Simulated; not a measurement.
A starting guess for CuI:

```
CELL_PARAMETERS angstrom
      3.77480     0.00000     0.00000
     -1.88740     3.26907     0.00000
      0.00000     0.00000     3.68402
ATOMIC_POSITIONS crystal
  Cu 0.00000 0.00000 0.00000
  I  0.66667 0.33333 0.50000
```

**Question.** What pressure does DFT-PBE with PAW potentials find here?

**Answer.** 4.1 GPa.

**Question.** Cell and atoms are relaxed under the start's symmetry. What changes?

**Answer.** The volume grows by 9.8 % and the energy changes by -31 meV/atom; space group P-6m2. Structure at the end of this first relaxation, on a coarse k-mesh:
```
CELL_PARAMETERS angstrom
      3.95242     0.00000     0.00000
     -1.97621     3.42290     0.00000
      0.00000     0.00000     3.69045
ATOMIC_POSITIONS crystal
  Cu 0.00000 0.00000 0.00000
  I  0.66667 0.33333 0.50000
```

A made-up cell: these elements were put on the sites of a structure type; neither database checked (COD, Materials Project) lists it. It is not the phase usual at ambient conditions (space group No. 216). Symmetry was held in the PBE relaxation; whether a distortion lowers the energy is not shown. The run is not spin-polarised. Scalar-relativistic: spin–orbit coupling is off unless named, which matters more the heavier the elements.

Potentials: the later of the program's two PAW sets.
